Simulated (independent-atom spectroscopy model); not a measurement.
Angle-resolved photoemission from 4.5 nm Bi₂Se₃ on SiC

Simulated: angle-resolved photoelectron peak ratio of a uniform film on a substrate, with effective attenuation lengths from TPP-2M inelastic mean free paths (nominal band gaps) corrected for elastic scattering by the single-scattering albedo, Dirac-Hartree-Slater cross sections, magic-angle geometry in the dipole approximation. Angles are from the surface normal. Film Bi₂Se₃ (6.01 g/cm³) on SiC (3.21 g/cm³), photon energy 1486.7 eV, peaks Bi 4f7/2 (film) and C 1s (substrate).

Attenuation lengths: 2.37 nm for the film peak in the film, 2.19 nm for the substrate peak in the film and 2.32 nm in the substrate.

The ratio is R = R∞·[1 − exp(−d/(L_f cos θ))]/exp(−d/(L_s cos θ)), with L_f and L_s the first two lengths and R∞ = 3.253 the ratio of the bulk signals, which holds the third.

```
emission angle (°)  film/substrate ratio
                 0                  21.6
                10                  22.5
                20                  25.2
                30                  31.1
                40                  43.7
                45                  55.7
                50                  75.8
                55                   113
```
